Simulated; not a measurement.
Input:

LaCoSi:
```yaml
crystal:
  lattice:
    - [4.05820, 0.00000, 0.00000]
    - [0.00000, 4.05820, 0.00000]
    - [0.00000, 0.00000, 7.34063]
  atoms:
    - { symbol: La, position: [0.00000, 0.50000, 0.30434] }
    - { symbol: La, position: [0.50000, 0.00000, 0.69566] }
    - { symbol: Co, position: [0.00000, 0.00000, 0.00000] }
    - { symbol: Co, position: [0.50000, 0.50000, 0.00000] }
    - { symbol: Si, position: [0.00000, 0.50000, 0.84686] }
    - { symbol: Si, position: [0.50000, 0.00000, 0.15314] }
```
The run is spin-polarised.

This is the r²SCAN-relaxed structure.

**Question.** All from DFT-r²SCAN with PAW potentials, unless another level is named. Estimate the magnetic order.

**Answer.** ferromagnetic.

Space group P4/nmm. The first step of the workflow began from a Materials Project structure, measured or hypothetical; the Crystallography Open Database copy checked does not list it. Whether it is the stable phase at ambient conditions was not checked. The cell was relaxed with r²SCAN under the symmetry of its start; its stability against distortions is not shown here. The final state is ferromagnetic, chosen from 2 collinear starts compared on coarse meshes (ties went to the first, and starts can fall back to one state), not a proven ground state. Other orbital occupations within this spin state were not tried. For itinerant 3d metals, meta-GGAs of the SCAN family and hybrids are commonly reported to give too large moments. Spin–orbit coupling is left out wherever it is not named.

Potentials: the later of the program's two PAW sets.
